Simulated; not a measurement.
The relaxed structure here is a generated cell of WS2: the first start was made by placing the elements on the sites of a structure type, and the end was not matched to a known phase here, so it may be hypothetical. Known forms of WS2 include space group No. 194.

One stationary structure of WS$_{2}$. Space group P4/nmm (No. 129). All values below come from PBE (plane waves to 420 eV, PAW, scalar-relativistic).

```cif
data_S4W2
_chemical_formula_sum 'S4 W2'
_space_group_name_H-M_alt 'P 1'
_space_group_IT_number 1
_cell_length_a 3.93038
_cell_length_b 3.93038
_cell_length_c 6.33176
_cell_angle_alpha 90.000
_cell_angle_beta 90.000
_cell_angle_gamma 90.000
loop_
_space_group_symop_operation_xyz
  'x, y, z'
loop_
_atom_site_label
_atom_site_type_symbol
_atom_site_fract_x
_atom_site_fract_y
_atom_site_fract_z
_atom_site_occupancy
S1 S 0.00000 0.00000 0.00000 1
S2 S 0.50000 0.50000 0.00000 1
S3 S 0.50000 0.00000 0.38509 1
S4 S 0.00000 0.50000 0.61491 1
W1 W 0.50000 0.00000 0.77480 1
W2 W 0.00000 0.50000 0.22520 1
```

- Volume per atom = 16.30 Å³
- Band gap = no gap (metallic)
- Density of states at the Fermi level = about 0.79 states/eV/atom (0.05 eV Fermi–Dirac broadening, 12×12×8 k-mesh)
- Shortest distances = S–W 2.43 Å; S–S 2.78 Å
- k-mesh = 12×12×8

Band energies at high-symmetry points (eV from the Fermi level; labels of this space group; no spin-orbit coupling), from −5 eV up to 1.3 eV:

| point | energies |
|---|---|
| Γ | -4.86 -4.53 -4.53 -3.01 -3.01 -2.90 -1.56 -1.56 -1.53 -0.48 -0.47 -0.34 -0.19 |
| X | -3.90 -3.90 -3.90 -3.90 -2.94 -2.94 -0.37 -0.37 0.34 0.34 1.12 1.12 |
| M | -4.83 -4.83 -2.36 -2.36 -2.35 -2.35 -0.56 -0.56 0.89 0.89 |
| Z | -4.83 -4.83 -4.04 -3.58 -2.10 -2.10 -1.56 -1.56 -1.40 -0.87 -0.67 0.14 1.16 |
| R | -4.02 -4.02 -3.19 -3.19 -2.84 -2.84 -0.48 -0.48 -0.02 -0.02 |
| A | -4.95 -4.95 -3.64 -3.64 -2.71 -2.71 -2.34 -2.34 -0.20 -0.20 0.27 0.27 1.22 1.22 |

The run was not spin-polarised, so it does not test for magnetism.

The run could not lose the symmetry of its start, so the end can be a saddle point.
